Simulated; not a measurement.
# Tl3Zn: what symmetry allows forces and stress to be

```yaml
crystal:
  lattice:
    - [4.67362, 0.00000, 0.00000]
    - [0.00000, 4.67362, 0.00000]
    - [0.00000, 0.00000, 4.60160]
  atoms:
    - { symbol: Zn, position: [0.00000, 0.00000, 0.02327] }
    - { symbol: Tl, position: [0.50000, 0.00000, 0.47925] }
    - { symbol: Tl, position: [0.50000, 0.50000, 0.01823] }
    - { symbol: Tl, position: [0.00000, 0.50000, 0.47925] }
```

Method: DFT PBEsol, scalar-relativistic, plane waves, PAW.

Settings: cutoff 420 eV, Γ-centred mesh 8×8×8 on the computed 4-atom cell, Gaussian smearing of 0.10 eV; no spin polarisation.

This distorted cell has space group P4mm, with 8 operations.

Problem. Without a calculation: in which directions can each atom feel a force?

Solution. A force must be left unchanged by every operation that keeps its atom in place, so it lies in the space that those operations leave fixed. Atoms that the group maps onto each other feel forces of one size.
```
atom site symmetry operations at the site equivalent to atom allowed force (Cartesian)
 Zn1            4mm                       8                   1   along (0.00, 0.00, 1.00)
 Tl2           2mm.                       4                   2   along (0.00, 0.00, 1.00)
 Tl3            4mm                       8                   3   along (0.00, 0.00, 1.00)
 Tl4           2mm.                       4                   2   along (0.00, 0.00, 1.00)
```

That leaves 3 independent force components of 12, tied by 1 condition that the forces sum to zero, so 2 remain. A relaxation in this cell that keeps the symmetry moves the atoms in these directions alone.

Problem. And the stress tensor?

Solution. It must be invariant under the point group, which leaves 2 independent components: yz, xz, xy vanish; xx = yy.

Problem. Do the computed values obey this?

Solution. Yes. Forces (eV/Å):
```
Zn1  0.000  0.000 -0.217
Tl2  0.000  0.000  0.482
Tl3  0.000  0.000 -0.748
Tl4  0.000  0.000  0.482
```

Stress (GPa, compression positive, xx yy zz yz xz xy): 1.12 1.12 0.91 0.00 0.00 0.00. The program imposes the same operations on density, forces and stress, so this confirms the analysis and is no independent test of the calculation.

Spin–orbit coupling is left out, which can shift energies with elements as heavy as these.

Time and hardware: the PBEsol single point behind this (4 atoms in its input) took 9.3 s of wall time on one thread (processor not recorded). Launch command: `dft run input.yaml --threads 1 --pin off --max-ram 1331MiB --backend cpu --events-out ev --progress --plain --runs-dir out`. The program was a development build.
